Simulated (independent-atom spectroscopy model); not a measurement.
**X-ray reflectivity of AlAs / WSe₂ / Be / ZnO / GaN**

Model calculation of the specular X-ray reflectivity by Parratt recursion with Névot-Croce roughness and Henke factors; no beam divergence or background; θ is the grazing angle of incidence, not 2θ. Photon energy 8047.8 eV; layers from the top.

| layer | density (g/cm³) | thickness (nm) | roughness of its top (nm) |
| --- | --- | --- | --- |
| AlAs | 3.58 | 25.7 | 0.83 |
| WSe₂ | 8.74 | 3.06 | 0.82 |
| Be | 1.81 | 2.67 | 0.7 |
| ZnO | 5.38 | 2.15 | 0.61 |
| GaN | 6.15 | substrate | 0.72 |

(θ (°), log₁₀ R): (0.080, -0.01), (0.110, -0.01), (0.140, -0.02), (0.170, -0.02), (0.200, -0.03), (0.230, -0.05), (0.260, -0.11), (0.290, -0.88), (0.320, -0.25), (0.350, -1.43), (0.380, -1.33), (0.410, -2.65), (0.440, -1.37), (0.470, -1.19), (0.500, -1.45), (0.530, -1.88), (0.560, -1.63), (0.590, -1.45), (0.620, -1.55), (0.650, -1.88), (0.680, -2.05), (0.710, -1.87), (0.740, -1.83), (0.770, -2.00), (0.800, -2.34), (0.830, -2.45), (0.860, -2.32), (0.890, -2.32), (0.920, -2.54), (0.950, -2.92), (0.980, -3.03), (1.010, -2.88), (1.040, -2.91), (1.070, -3.19), (1.100, -3.69), (1.130, -3.79), (1.160, -3.57), (1.190, -3.63), (1.220, -4.03), (1.250, -4.96)

The reflectivity stays below one half from 0.35° on. Away from its ends the grid shows 8 minima deeper than 0.02 in log₁₀ R, and log₁₀ R is -5.0 at 1.25°.
